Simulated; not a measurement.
CaO (CsCl type, Pm-3m) at seven volumes, r²SCAN in a plane-wave PAW code, scaled uniformly. One row is withheld.

```json
[
 {"V (Å³/atom)": "11.133", "P (GPa)": "14.11", "gap on the k-mesh (eV)": "3.23"},
 {"V (Å³/atom)": "11.500", "P (GPa)": "8.63", "gap on the k-mesh (eV)": "3.25"},
 {"V (Å³/atom)": "11.867", "P (GPa)": "?", "gap on the k-mesh (eV)": "?"},
 {"V (Å³/atom)": "12.235", "P (GPa)": "0.00", "gap on the k-mesh (eV)": "3.27"},
 {"V (Å³/atom)": "12.602", "P (GPa)": "-3.38", "gap on the k-mesh (eV)": "3.28"},
 {"V (Å³/atom)": "12.969", "P (GPa)": "-6.26", "gap on the k-mesh (eV)": "3.28"},
 {"V (Å³/atom)": "13.336", "P (GPa)": "-8.72", "gap on the k-mesh (eV)": "3.28"}
]
```

**Question.** Fit the shown pressures and predict the withheld one.

**Answer.** P = (3/2)B₀(x^(7/2) − x^(5/2))[1 + (3/4)(B′ − 4)(x − 1)] with x = (V₀/V)^(2/3). Least squares on the six rows gives V₀ = 12.235 Å³/atom, B₀ = 122 GPa, B′ = 4.32. At V = 11.867, x = 1.0206 and P = 3.98 GPa. The run itself gave 3.97 GPa.

**Question.** Do the same for the gap.

**Answer.** A parabola in y = ln(V/V₀) gives E_g = 3.27 + (0.3)y + (-2)y² eV; at y = -0.0305 that is 3.26 eV. The run gave 3.27 eV.

This is a known high-pressure phase of the composition, computed here without temperature, around its zero-pressure volume and far below the pressures where it is stable. The r²SCAN relaxation kept the symmetry of its start. At this level the phase is mechanically unstable at zero pressure.

Potentials: the earlier of the program's two PAW sets. The files were generated under PBE; for other functionals the program regenerates the frozen cores, and for LDA and PBEsol the local potential too.
